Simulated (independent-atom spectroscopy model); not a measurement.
**X-ray reflectivity of LiF / SiO₂**

Model calculation of the specular X-ray reflectivity by Parratt recursion with Névot-Croce roughness and Henke factors; no beam divergence or background; θ is the grazing angle of incidence, not 2θ. Photon energy 6930.3 eV; layers from the top.

| layer | density (g/cm³) | thickness (nm) | roughness of its top (nm) |
| --- | --- | --- | --- |
| LiF | 2.57 | 4.4 | 0.74 |
| SiO₂ | 2.2 | substrate | 0.28 |

```
θ (°)  log₁₀ R
  0.1     0.00
 0.15    -0.01
  0.2    -0.01
 0.25    -0.10
  0.3    -1.02
 0.35    -1.44
  0.4    -1.75
 0.45    -2.00
  0.5    -2.22
 0.55    -2.42
  0.6    -2.61
 0.65    -2.78
  0.7    -2.95
 0.75    -3.12
  0.8    -3.28
 0.85    -3.44
  0.9    -3.60
 0.95    -3.75
    1    -3.91
 1.05    -4.05
  1.1    -4.19
 1.15    -4.32
  1.2    -4.44
 1.25    -4.55
  1.3    -4.65
 1.35    -4.74
  1.4    -4.82
 1.45    -4.90
  1.5    -4.98
 1.55    -5.06
  1.6    -5.14
 1.65    -5.22
  1.7    -5.32
 1.75    -5.42
  1.8    -5.53
 1.85    -5.65
  1.9    -5.78
 1.95    -5.92
    2    -6.08
 2.05    -6.26
  2.1    -6.45
 2.15    -6.66
  2.2    -6.90
 2.25    -7.14
  2.3    -7.38
 2.35    -7.55
  2.4    -7.60
 2.45    -7.56
  2.5    -7.50
 2.55    -7.45
  2.6    -7.42
 2.65    -7.41
  2.7    -7.42
 2.75    -7.45
  2.8    -7.49
 2.85    -7.55
  2.9    -7.63
 2.95    -7.72
    3    -7.82
 3.05    -7.94
```

The reflectivity stays below one half from 0.3° on. Away from its ends the grid shows 1 minimum deeper than 0.02 in log₁₀ R, and log₁₀ R is -7.9 at 3.05°.
